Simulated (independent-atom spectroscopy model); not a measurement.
**Angle-resolved photoemission from 3.5 nm Ga₂O₃ on Si**

Model calculation of the angle-resolved photoelectron peak ratio of a uniform film on a substrate, with effective attenuation lengths from TPP-2M inelastic mean free paths (nominal band gaps) corrected for elastic scattering by the single-scattering albedo, Dirac-Hartree-Slater cross sections, magic-angle geometry in the dipole approximation. Angles are from the surface normal. Film Ga₂O₃ (5.31 g/cm³) on Si (2.33 g/cm³), photon energy 5414.7 eV, peaks Ga 2s (film) and Si 1s (substrate).

Attenuation lengths: 5.65 nm for the film peak in the film, 4.99 nm for the substrate peak in the film and 6.42 nm in the substrate.

The ratio is R = R∞·[1 − exp(−d/(L_f cos θ))]/exp(−d/(L_s cos θ)), with L_f and L_s the first two lengths and R∞ = 0.5245 the ratio of the bulk signals, which holds the third.

```tsv
emission angle (°)	film/substrate ratio
0	0.488
10	0.499
20	0.534
30	0.602
40	0.726
45	0.825
50	0.965
55	1.18
```
